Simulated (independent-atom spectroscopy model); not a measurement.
X-ray reflectivity of GaP / SrTiO₃

Calculated: specular X-ray reflectivity by Parratt recursion with Névot-Croce roughness and Henke factors; no beam divergence or background; θ is the grazing angle of incidence, not 2θ. Photon energy 8047.8 eV; layers from the top.

```
 layer  density (g/cm³)  thickness (nm)  roughness of its top (nm)
   GaP             4.05            2.17                       0.48
SrTiO₃             5.12       substrate                       0.72
```

(θ (°), log₁₀ R): (0.100, -0.01), (0.150, -0.02), (0.200, -0.03), (0.250, -0.05), (0.300, -0.12), (0.350, -0.87), (0.400, -1.34), (0.450, -1.69), (0.500, -1.98), (0.550, -2.24), (0.600, -2.47), (0.650, -2.69), (0.700, -2.89), (0.750, -3.08), (0.800, -3.25), (0.850, -3.42), (0.900, -3.57), (0.950, -3.71), (1.000, -3.83), (1.050, -3.94), (1.100, -4.04), (1.150, -4.12), (1.200, -4.20), (1.250, -4.27), (1.300, -4.34), (1.350, -4.41), (1.400, -4.47), (1.450, -4.53), (1.500, -4.60), (1.550, -4.67), (1.600, -4.74), (1.650, -4.81), (1.700, -4.88), (1.750, -4.95), (1.800, -5.03), (1.850, -5.11), (1.900, -5.19), (1.950, -5.27), (2.000, -5.36), (2.050, -5.45), (2.100, -5.54), (2.150, -5.63), (2.200, -5.72), (2.250, -5.81), (2.300, -5.90), (2.350, -5.99), (2.400, -6.09), (2.450, -6.18), (2.500, -6.27), (2.550, -6.37)

The reflectivity stays below one half from 0.35° on. Away from its ends the grid shows no minima deeper than 0.02 in log₁₀ R, and log₁₀ R is -6.4 at 2.55°.
